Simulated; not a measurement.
# Hf4O3: a first pass over candidate cells

Computed with DFT PBE, scalar-relativistic, plane waves, PAW. Each cell gets a short relaxation within its symmetry: 420 eV, a coarse mesh through Γ, smearing of 0.2 eV, at most 16 steps to 0.08 eV/Å and 0.8 GPa. No spin polarisation. Energies are free energies per atom, good to about 0.1 eV/atom between metallic cells, end volumes are rough, and groups of ends are read at 0.1 Å.

The candidates are structure types from databases with the species swapped, cells proposed by chemical analogy and random cells on Wyckoff sites, with guessed sizes.

```csv
#,made from,sites,V start (Å³/atom)
1,proposed by analogy (R-3m),"Hf 6c, 6c; O 6c, 3a",13.7
2,random sites (I4/mmm),"Hf 4e, 4d; O 4c, 2a",16.7
3,random sites (P6/mmm),"Hf 2d, 2e; O 1b, 2c",16.2
4,random sites (I-43m),Hf 8c; O 6b,17.5
5,random sites (P-62m),"Hf 3f, 1b; O 2c, 1a",17.7
6,random sites (P6/mmm),"Hf 3f, 1b; O 2d, 1a",17.0
7,Ti4H3 cell (P-42m),"Hf 4n; O 1a, 1c, 1d",14.6
8,random sites (Pm-3m),"Hf 3d, 1a; O 3c",17.4
9,random sites (R-3m),"Hf 6c, 6c; O 9e",17.0
10,Si3As4 cell (P-43m),Hf 4e; O 3d,16.2
11,Nb4N3 cell (I4/mmm),"Hf 4c, 4e; O 4d, 2a",13.5
12,proposed by analogy (P-3m1),"Hf 2d, 2d; O 2c, 1a",13.9
13,random sites (Im-3m),Hf 8c; O 6b,17.7
14,random sites (R-3m),"Hf 9d, 3a; O 6c, 3b",18.4
15,proposed by analogy (I4/mmm),"Hf 4e, 4c; O 2a, 4d",13.9
16,proposed by analogy (Pm-3m),"Hf 1a, 3c; O 3d",13.9
17,random sites (P-42m),"Hf 4n; O 2f, 1b",14.8
18,proposed by analogy (P2/m),"Hf 2m, 2n; O 1d, 1a, 1f",13.7
19,random sites (P4mm),"Hf 4d; O 1b, 2c",14.9
20,random sites (P4/mmm),"Hf 4i; O 1a, 2f",17.7
21,random sites (P6/mmm),"Hf 3g, 1a; O 1b, 2c",17.5
22,Lu3S4 cell (I4/mmm),"Hf 4c, 4e; O 4d, 2b",13.9
23,random sites (I-4m2),"Hf 8i; O 4f, 2d",17.7
24,random sites (P3m1),"Hf 1c, 3d; O 1a, 1a, 1b",14.6
```

Question: Which candidates end lowest after the short relaxation, and how do the others rank?

Answer: The lowest end has space group P-42m (No. 111) and 16.6 Å³/atom; only candidate 7 reaches it. The lowest start before relaxing, candidate 18, ends close behind. 4 other ends lie within 0.1 eV/atom of it, so the top isn't resolved yet.

```
 #  E start (eV/atom)  E end (eV/atom)  end group  V end (Å³/atom)       finished  same end as
 7               0.15             0.00      P-42m             16.6            yes            -
17               2.37             0.03      P-42m             16.9            yes            -
18               0.09             0.06       P2/m             13.7            yes            -
12               0.13             0.07      P-3m1             13.7            yes            -
10               0.14             0.08      P-43m             16.6            yes            -
11               0.12             0.11     I4/mmm             13.4            yes            -
22               0.13             0.11     I4/mmm             13.5            yes           11
15               0.13             0.11     I4/mmm             13.5            yes           11
16               0.13             0.12      Pm-3m             13.5            yes            -
 1               0.22             0.20       R-3m             13.6            yes            -
 9               4.13             0.42       R-3m             19.2            yes            -
19               3.04             0.47     P4/mmm             17.4            yes            -
 5               1.25             0.53      P-62m             20.2            yes            -
 4               3.46             0.66      I-43m             13.7            yes            -
 2               2.47             0.84     I4/mmm             21.7            yes            -
24               9.79             0.97       P3m1             22.5  stopped early            -
13               1.36             0.99      Im-3m             13.5            yes            -
21               2.35             1.18     P6/mmm             15.5            yes            -
 6               1.47             1.18     P6/mmm             15.6            yes           21
14               4.55             1.38       R-3m             21.6            yes            -
 8               1.53             1.53      Pm-3m             16.9            yes            -
20               1.80             1.64     P4/mmm             20.3            yes            -
 3               2.10             2.04     P6/mmm             15.9            yes            -
23               4.79             2.14      I-4m2             25.9            yes            -
```

Energies count from the lowest end; groups are read at 0.1 Å. Cells stopped early, at the step cap or the time limit, are upper bounds. Ends are matched loosely, so a merged end can be a slightly distorted copy, and ends listed apart can be strained forms of one structure.

Spin–orbit coupling, which can matter for Hf, is left out. The runs shown took about 37 CPU minutes on Arm Neoverse V2, a shared host. Some structure types and database cells were kept out of the candidates from the start, so a known form may be missing.
